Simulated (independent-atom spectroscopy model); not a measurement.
X-ray reflectivity of CaF₂ / SiC

Model calculation of the specular X-ray reflectivity by Parratt recursion with Névot-Croce roughness and Henke factors; no beam divergence or background; θ is the grazing angle of incidence, not 2θ. Photon energy 6930.3 eV; layers from the top.

```tsv
layer	density (g/cm³)	thickness (nm)	roughness of its top (nm)
CaF₂	3.05	6.83	0.95
SiC	3.21	substrate	0.2
```

(θ (°), log₁₀ R): (0.100, -0.01), (0.150, -0.02), (0.200, -0.04), (0.250, -0.06), (0.300, -0.17), (0.350, -1.15), (0.400, -1.62), (0.450, -1.94), (0.500, -2.17), (0.550, -2.36), (0.600, -2.52), (0.650, -2.67), (0.700, -2.82), (0.750, -2.97), (0.800, -3.14), (0.850, -3.32), (0.900, -3.51), (0.950, -3.71), (1.000, -3.93), (1.050, -4.14), (1.100, -4.34), (1.150, -4.50), (1.200, -4.61), (1.250, -4.68), (1.300, -4.73), (1.350, -4.78), (1.400, -4.85), (1.450, -4.94), (1.500, -5.06), (1.550, -5.21), (1.600, -5.39), (1.650, -5.62), (1.700, -5.90), (1.750, -6.27), (1.800, -6.81), (1.850, -7.63), (1.900, -7.46), (1.950, -6.96), (2.000, -6.71), (2.050, -6.59)

The reflectivity stays below one half from 0.35° on. Away from its ends the grid shows 1 minimum deeper than 0.02 in log₁₀ R, and log₁₀ R is -6.6 at 2.05°.
